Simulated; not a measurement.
Input file for the program:

Input:
```yaml
crystal:
  lattice:
    - [0.0, 3.6571022809, 3.6571022809]
    - [3.6571022809, 0.0, 3.6571022809]
    - [3.6571022809, 3.6571022809, 0.0]
  atoms:
    - { symbol: Y, position: [0.0, 0.0, 0.0] }
    - { symbol: Mg, position: [0.25, 0.25, 0.25] }
    - { symbol: Mg, position: [0.75, 0.75, 0.75] }
    - { symbol: Mg, position: [0.5, 0.5, 0.5] }
kpoints:
  mp_grid: { grid: [10, 10, 10] }
hamiltonian:
  xc: r2scan
  pseudopotentials: { kind: paw }
scf:
  occupations: { method: gaussian, width: 0.1 }
relax:
  f_tol: 0.01
  max_steps: 60
  cell: { stress_tol: 0.008 }
output: { eigenvalues: true }
```

Output (shortened):

```
Pseudopotential: Y, paw, valence charge 11
Pseudopotential: Mg, paw, valence charge 10
Functional definition: r2SCAN
Crystal: 4 atoms, lattice volume = 97.823 Å³
Basis set: ecut = 500 eV, 2445 PW (Γ), exchange–correlation on 160×160×160 points (64 copies of the dense FFT grid, shifted against one another)
Bands: 25, of which v1, the nominal top of the filled ones, is band 21 counted from 1 (20 counted from 0)
Symmetry: 48 space group operations
Space group: Fm-3m (ITA 225), of the structure as read, at distance tolerance 4.6e-5 Å
k-points: 47 of 1000
SCF iter   1: F=—  HF=-9639.319361 eV  |F-HF|=—  |Δ(HF+E_count)|=         —  Δρ=7.41e-3  dr2=5.74e-2  dr2_τ=2.64e-3  ethr=1.77e-3  ⟨swp⟩=5.4  Hψ=4387  notcnv=0
preconditioner: auto → Kerker (q_TF=auto, 2.360 Å⁻¹)
SCF iter   2: F=—  HF=-9639.357964 eV  |F-HF|=—  |Δ(HF+E_count)|=   3.86e-2  Δρ=3.68e-3  dr2=2.24e-2  dr2_τ=3.54e-4  ethr=1.40e-4  ⟨swp⟩=3.0  Hψ=2717  notcnv=0  defer=9
SCF iter   3: F=—  HF=-9639.353943 eV  |F-HF|=—  |Δ(HF+E_count)|=   4.02e-3  Δρ=9.04e-4  dr2=1.72e-3  dr2_τ=1.05e-4  ethr=5.46e-5  ⟨swp⟩=2.1  Hψ=1600  notcnv=0  defer=9
SCF iter   4: F=—  HF=-9639.353910 eV  |F-HF|=—  |Δ(HF+E_count)|=   3.31e-5  Δρ=2.02e-4  dr2=5.14e-5  dr2_τ=1.90e-6  ethr=4.21e-6  ⟨swp⟩=2.0  Hψ=1517  notcnv=0  defer=9
SCF iter   5: F=—  HF=-9639.353918 eV  |F-HF|=—  |Δ(HF+E_count)|=   8.90e-6  Δρ=3.47e-5  dr2=1.24e-6  dr2_τ=2.46e-7  ethr=1.25e-7  ⟨swp⟩=2.0  Hψ=1997  notcnv=0  defer=9
SCF iter   6: F=—  HF=-9639.353919 eV  |F-HF|=—  |Δ(HF+E_count)|=   5.89e-7  Δρ=9.60e-6  dr2=1.48e-7  dr2_τ=6.63e-9  ethr=2.44e-10  ⟨swp⟩=7.4  Hψ=5267  notcnv=0
SCF iter   7: F=-9639.353919 eV  HF=-9639.353919 eV  |F-HF|=8.09e-10  |Δ(HF+E_count)|=   3.18e-8  Δρ=2.97e-6  dr2=9.96e-9  dr2_τ=2.13e-10  ethr=2.44e-10  ⟨swp⟩=4.0  Hψ=3651  notcnv=0
SCF 1 converged in 7 iterations: F = -9639.353919 eV  dr2 = 9.96e-9
relax step   1: F+E_penalty+E_count = -9639.35391909 eV  Δ(F+E_penalty+E_count) = +0.000e0 eV  max|allowed force component| = 1.446e-18 eV/Å  Δτ_max = 0.0000 Å  P = -0.007 GPa  Ω = 97.823 Å³  (7 SCF iters, dr2 threshold 1.00e-7 eV, accepted)
Crystal: 4 atoms, lattice volume = 97.823 Å³
iter 1 solved again at ethr=3.55e-9 eV; its pass at ethr=3.10e-3 eV (dr2=1.46e-6 eV) is discarded
SCF iter   1: F=—  HF=-9639.353919 eV  |F-HF|=—  |Δ(HF+E_count)|=         —  Δρ=3.01e-6  dr2=1.00e-8  dr2_τ=1.81e-10  ethr=3.55e-9  ⟨swp⟩=4.9  Hψ=8528  notcnv=0
preconditioner: auto → Kerker (q_TF=auto, 2.360 Å⁻¹)
SCF iter   2: F=—  HF=-9639.353919 eV  |F-HF|=—  |Δ(HF+E_count)|=   2.45e-7  Δρ=2.02e-6  dr2=5.02e-9  dr2_τ=8.29e-11  ethr=2.44e-11  ⟨swp⟩=2.3  Hψ=1771  notcnv=0
SCF iter   3: F=—  HF=-9639.353919 eV  |F-HF|=—  |Δ(HF+E_count)|=  3.09e-10  Δρ=3.80e-7  dr2=1.83e-10  dr2_τ=1.58e-11  ethr=1.22e-11  ⟨swp⟩=2.5  Hψ=1868  notcnv=0
SCF iter   4: F=—  HF=-9639.353919 eV  |F-HF|=—  |Δ(HF+E_count)|=  3.64e-12  Δρ=6.04e-8  dr2=5.46e-12  dr2_τ=2.85e-13  ethr=1.00e-12  ⟨swp⟩=1.5  Hψ=1352  notcnv=0
SCF iter   5: F=-9639.353919 eV  HF=-9639.353919 eV  |F-HF|=0.00e0  |Δ(HF+E_count)|=  3.64e-12  Δρ=1.41e-8  dr2=3.12e-13  dr2_τ=1.98e-14  ethr=1.00e-12  ⟨swp⟩=5.0  Hψ=4461  notcnv=0
SCF 2 converged in 5 iterations: F = -9639.353919 eV  dr2 = 3.12e-13
relax step   2: F+E_penalty+E_count = -9639.35391909 eV  Δ(F+E_penalty+E_count) = -1.444e-9 eV  max|allowed force component| = 2.168e-18 eV/Å  Δτ_max = 0.0000 Å  P = -0.007 GPa  Ω = 97.823 Å³  stress off target by 6.90e-3 GPa  SCF on the basis re-selected at …
basis re-selected at this cell: Δ(F+E_penalty+E_count) = -1.444e-9 eV, ΔP = +0.000 GPa vs the last step
the relaxation is at rest under the 48 symmetry operations that the run kept from its start: a minimum is not shown …
SCF converged after 5 iterations
Stability not checked: this state was not tested for a lower state beside it, because too few of the mixer's solves of this state at the end of the SCF gave a …
Free energy (F): -9639.353919 eV
Harris-Foulkes:  -9639.353919 eV  (|F-HF|=0.00e0)
Internal energy: -9639.342452 eV  (E = F + TS)
E sigma→0 (E₀):  -9639.348185 eV
Entropy (-TS):   -0.011467 eV (-2.867 meV/atom)
Fermi energy:    7.137725 eV
--- Per-component energies (eV) ---
  E_band       = -1218.844270
  E_kinetic    = 527.786340
  E_local      = -5438.785327  (includes V_loc(G=0)·N_el)
  E_nonlocal   = 337.327533
  E_hartree    = 1925.240192
  E_xc         = -247.172741
  E_vxc        = -336.862576  (∫ρ·V_xc dr)
  E_paw        = -3729.842247  (= ΣΔE_a)
  E_vpaw       = -178.346664  (= ΣTr[D̂ρ^β])
  E_aug_tail   = -0.000001  (compensation charges beyond the density's cutoff)
  E_vtau       = 19.556048  (kinetic-family band-sum trace: ∫τ·v_τ [+ j·A + Jᵃ·Aᵃ] dr)
  E_ewald      = -3013.663623
  E_core_change = -0.232578  (= ΣΔE_core)
  E_smearing   = -0.011467  (= −TS)
  E_closure    = 0.000000  (closes the sum)
  Σ components = -9639.353919   (vs F -9639.353919, Δ=0.00e0)
  [band-id]    e_kinetic+e_local+e_nonlocal+2·e_hartree+e_vxc+e_vpaw+e_augmentation_tail+e_vtau = -1218.844264   (vs E_band -1218.844270, Δ=6.25e-6)
--- Forces (eV/Å), atoms counted from 1 ---
  atom   1  Y      0.00000000     0.00000000     0.00000000
  atom   2  Mg     0.00000000     0.00000000     0.00000000
  atom   3  Mg     0.00000000     0.00000000     0.00000000
  atom   4  Mg     0.00000000     0.00000000     0.00000000
  max |Σ_I F_I| component: 2.31e-18 eV/Å
--- Stress (GPa, compression-positive) ---
       -0.006895       0.000000       0.000000
        0.000000      -0.006895       0.000000
        0.000000       0.000000      -0.006895
  P = ⅓ Tr σ = -0.0069 GPa (-0.069 kbar)
--- Band table (eV; the first three rows and the last of 47) ---
  k-point 0: bands = ["-71.4582", "-71.3779", "-71.3776", "-37.4522", "-36.5548", "-36.5548", "-36.5548", "-36.4792", "-36.4792", "-36.4792", "-36.4754", "-36.4754", "-36.4754", "-16.8052", "-16.8052", "-16.8052", "0.4287", "6.4622", "6.4622", "6.4622", …
  k-point 1: bands = ["-71.4582", "-71.3779", "-71.3776", "-37.4523", "-36.5548", "-36.5548", "-36.5548", "-36.4791", "-36.4791", "-36.4790", "-36.4755", "-36.4754", "-36.4754", "-16.8067", "-16.8054", "-16.8054", "0.5284", "6.1534", "6.4871", "6.4871", …
  k-point 2: bands = ["-71.4582", "-71.3779", "-71.3776", "-37.4524", "-36.5549", "-36.5549", "-36.5547", "-36.4788", "-36.4788", "-36.4785", "-36.4758", "-36.4757", "-36.4757", "-16.8105", "-16.8060", "-16.8060", "0.8235", "5.4242", "6.5033", "6.5033", …
  k-point 46: bands = ["-71.4582", "-71.3778", "-71.3778", "-37.4529", "-36.5553", "-36.5550", "-36.5546", "-36.4797", "-36.4774", "-36.4771", "-36.4766", "-36.4756", "-36.4755", "-16.8169", "-16.8139", "-16.8108", "3.6240", "3.8407", "4.2098", "4.8702", …
--- Relaxed structure (1 steps of the walk, 1 accepted, 1 SCFs on fresh bases) ---
  F+E_penalty+E_count = -9639.35391909 eV   max|allowed force component| = 2.168e-18 eV/Å   (the final SCF, on the basis selected at the relaxed cell)
  cell:  # Å, volume = 97.8231 Å³
    - [0.0, 3.6571022809, 3.6571022809]
    - [3.6571022809, 0.0, 3.6571022809]
    - [3.6571022809, 3.6571022809, 0.0]
  atoms:
    - { symbol: Y, position: [0.0, 0.0, 0.0] }
    - { symbol: Mg, position: [0.25000000000000006, 0.25000000000000006, 0.25000000000000006] }
    - { symbol: Mg, position: [0.7500000000000001, 0.7500000000000001, 0.7500000000000001] }
    - { symbol: Mg, position: [0.5000000000000001, 0.5000000000000001, 0.5000000000000001] }
```

Cost: around 25 core-seconds (rough) on shared cores.

The first step of the workflow began from a Materials Project structure, measured or hypothetical; the Crystallography Open Database copy checked does not list it. With Y and Mg taken as one species the cell has the higher symmetry Im-3m, so it may be an ordered model of a mixed-site phase. Its standing as an ambient phase is unchecked. Symmetry was held in the r²SCAN relaxation; whether a distortion lowers the energy is not shown. No spin polarisation was allowed. Scalar-relativistic: spin–orbit coupling is off unless named, which matters more the heavier the elements.

Potentials: the later of the program's two PAW sets.

The program is a plane-wave DFT code.
